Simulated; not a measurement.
Here is the system:

GaS:
```cif
data_Ga4S4
_chemical_formula_sum 'Ga4 S4'
_space_group_name_H-M_alt 'P 1'
_space_group_IT_number 1
_cell_length_a 3.53652
_cell_length_b 3.53652
_cell_length_c 15.23703
_cell_angle_alpha 90.000
_cell_angle_beta 90.000
_cell_angle_gamma 120.000
loop_
_space_group_symop_operation_xyz
  'x, y, z'
loop_
_atom_site_label
_atom_site_type_symbol
_atom_site_fract_x
_atom_site_fract_y
_atom_site_fract_z
_atom_site_occupancy
Ga1 Ga 0.33333 0.66667 0.17094 1
Ga2 Ga 0.66667 0.33333 0.67094 1
Ga3 Ga 0.66667 0.33333 0.82906 1
Ga4 Ga 0.33333 0.66667 0.32906 1
S1 S 0.33333 0.66667 0.60016 1
S2 S 0.66667 0.33333 0.10016 1
S3 S 0.66667 0.33333 0.39984 1
S4 S 0.33333 0.66667 0.89984 1
```

This is the LDA-relaxed structure.

Q: All from LDA in a plane-wave PAW code, unless another level is named. Give the electronic dielectric constant ε∞ (DFPT).

A: 7.27 (xx = yy), 5.81 (zz).

Q: Predict the Bader charges.

A: Ga +0.77, S -0.77 e.

Q: Give the Born charges (a third of the trace).

A: Ga +1.79, S -1.79 e.

Space group P6_3/mmc. The cell was relaxed with LDA under the symmetry of its start. A crystal of weakly bound layers computed without a dispersion correction: the cell and the soft elastic constants depend strongly on that. Spin–orbit coupling is left out wherever it is not named.

Potentials: the later of the program's two PAW sets.
